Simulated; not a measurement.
**PtPb: stiffness from a series of strains**

```xyz
4
Lattice="4.2500 0.0000 0.0000 -2.1250 3.6806 0.0000 0.0000 0.0000 5.4560" Properties=species:S:1:pos:R:3 pbc="T T T"
Pt    0.0000    2.4537    1.3640
Pt    2.1250    1.2269    4.0920
Pb    0.0000    0.0000    0.0000
Pb    0.0000    0.0000    2.7280
```

Atom numbers follow the list: Pt1, Pt2, Pb3, Pb4.

The geometry is COD entry 1522617, unchecked; take it as a test cell. It is an old determination, and later ones may differ.

No spin–orbit coupling, which matters for the heavy atoms here.

The calculation used an electronic-structure code, DFT, LDA, all-electron LAPW, scalar-relativistic.

Numerical set-up: a Γ-centred 10×10×7 k mesh, Fermi–Dirac smearing of 0.05 eV, basis error target 0.5 meV/atom, no spin polarisation.

The strain is applied along the Cartesian axes of the cell as listed (the other components stay zero). Fractional coordinates are held (clamped ions).

σ is the change of stress from the unstrained cell, whose pressure is 6.54 GPa (positive in compression); in σ tension is positive, so slopes are stress–strain coefficients at that pressure. In a metal the k mesh adds noise.

Only quantities that a quadratic follows smoothly over the whole series are listed; rougher ones are left out.

```tsv
εxx = εyy	σzz (GPa)	σxx (GPa)
-0.0200	-5.46	-5.38
-0.0100	-2.61	-2.53
0.0000	0.00	0.00
0.0200	4.51	4.23
```

(1) Fit the series and read off the stiffness at zero strain.

(2) One run, at εxx = εyy = 0.0100, is withheld. Predict its row.

Answers

(1) Least-squares fits y = p0 + p1 x + p2 x² to the rows give σzz (GPa): p1 = 249, p2 = -1200; σxx (GPa): p1 = 240, p2 = -1500. So C13 + C23 = 249 GPa and C11 + C12 = 240 GPa, for these axes.

(2) The fits give 2.37, 2.26; the run gave 2.38, 2.24.

Timing: 5 timed runs behind this (inputs of 4 atoms) needed 88 s to 6.8 min of wall time each (median 1.7 min), on one thread of Arm Neoverse V2 or Intel Xeon 6975P-C (Granite Rapids). Launch command: `dft run input.yaml --threads 1 --pin off --max-ram 4096MiB --backend cpu --events-out ev --progress --plain --runs-dir out`. The hosts were shared with other jobs. The program was a development build.
